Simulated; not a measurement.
A starting guess for Hf2C:

```yaml
crystal:
  lattice:
    - [4.53581, 0.00000, 0.00000]
    - [0.00000, 4.53581, 0.00000]
    - [0.00000, 0.00000, 6.92094]
  atoms:
    - { symbol: Hf, position: [0.00000, 0.00000, 0.00000] }
    - { symbol: Hf, position: [0.50000, 0.50000, 0.00000] }
    - { symbol: Hf, position: [0.50000, 0.00000, 0.27000] }
    - { symbol: Hf, position: [0.00000, 0.50000, 0.73000] }
    - { symbol: C, position: [0.50000, 0.00000, 0.70000] }
    - { symbol: C, position: [0.00000, 0.50000, 0.30000] }
```

### Question
What pressure and largest force component does PBE (plane waves, PAW) find here?

### Answer
-13.8 GPa and 4.66 eV/Å.

### Question
Cell and atoms are relaxed under the start's symmetry. What changes?

### Answer
The volume shrinks by 36.4 % and the energy changes by -1659 meV/atom; space group P4/nmm. Structure at the end of this first relaxation, on a coarse k-mesh:
```yaml
crystal:
  lattice:
    - [3.62668, 0.00000, 0.00000]
    - [0.00000, 3.62668, 0.00000]
    - [0.00000, 0.00000, 6.88361]
  atoms:
    - { symbol: Hf, position: [0.00000, 0.00000, 0.00000] }
    - { symbol: Hf, position: [0.50000, 0.50000, 0.00000] }
    - { symbol: Hf, position: [0.50000, 0.00000, 0.36995] }
    - { symbol: Hf, position: [0.00000, 0.50000, 0.63005] }
    - { symbol: C, position: [0.50000, 0.00000, 0.72757] }
    - { symbol: C, position: [0.00000, 0.50000, 0.27243] }
```

A made-up cell: these elements were put on the sites of a structure type; neither database checked (COD, Materials Project) lists it. Its standing as an ambient phase is unchecked. The cell was relaxed with PBE under the symmetry of its start; whether a distortion lowers the energy is not shown. The run is not spin-polarised. Scalar-relativistic: spin–orbit coupling is off unless named, which matters more the heavier the elements.

Potentials: the later of the program's two PAW sets.
